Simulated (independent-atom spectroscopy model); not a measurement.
Peak areas are calculated for a homogeneous solid (computed cross sections, dipole angular factors, TPP-2M paths, tabulated binding energies of the elements, no chemical shifts). The TPP-2M gap parameter is set to 0, which shortens the paths if the solid is an insulator. Listed are full shells bound by more than 14 eV, with kinetic energy above 150 eV and area above 1 % of the strongest (a doublet is listed only if both partners pass the cuts on binding and kinetic energy, and then whole if its stronger partner passes 1 %); Auger lines and the 2s levels of N, O and F are left out, and shallow levels are bands in real solids. Conditions: photon energy 1486.7 eV, 54.7° between source and analyser; density 3.983 g/cm³.

Problem. Every element of the compound shows at least one peak. Which elements are present, and in what ratio?

```tsv
binding energy (eV)	relative intensity
18.0	7.9
47.3	16.4
50.5	8.4
81.4	7.8
200.0	58.5
202.0	30.0
270.0	63.8
307.2	100.0
311.9	68.8
496.5	77.3
521.3	38.2
628.1	26.4
```

In this model the signal per atom, relative to the largest, is 0.213 for the peak at 270.0, 1.00 for the peak at 307.2.

Solution. RhCl₃. Assignments: 18.0 Cl 3s, 47.3 Rh 4p3/2, 50.5 Rh 4p1/2, 81.4 Rh 4s, 200.0 Cl 2p3/2, 202.0 Cl 2p1/2, 270.0 Cl 2s, 307.2 Rh 3d5/2, 311.9 Rh 3d3/2, 496.5 Rh 3p3/2, 521.3 Rh 3p1/2, 628.1 Rh 3s. Intensity over signal per atom gives Cl 63.8/0.213 ≈ 300, Rh 100.0/1.00 ≈ 100, in the ratio 3 : 1.
